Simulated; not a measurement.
Problem. LaOF in space group R-3m (No. 166; La on 6c, O on 6c, F on 6c) is relaxed with r²SCAN in a plane-wave PAW code. What lattice parameters of the conventional cell result?

Solution. a = 4.049 Å, c = 20.222 Å.

Problem. Give the free coordinates with the occupied sites.

Solution. In one choice of origin and axes:

```tsv
atom	site	symmetry	x	y	z
La	6c	3m	0.0000	0.0000	0.2581
O	6c	3m	0.0000	0.0000	0.3772
F	6c	3m	0.0000	0.0000	0.1294
```

Problem. Is it a metal or does it have a gap at this level?

Solution. A gap of 4.67 eV.

The workflow started from a Materials Project entry (that database holds measured and hypothetical structures alike); the Crystallography Open Database files this formula in space group No. 166, but the cells were not matched. Its standing as an ambient phase is unchecked. The cell was relaxed with r²SCAN under the symmetry of its start; its stability against distortions is not shown here. Scalar-relativistic: spin–orbit coupling is off unless named, which matters more the heavier the elements.

Potentials: the later of the program's two PAW sets.
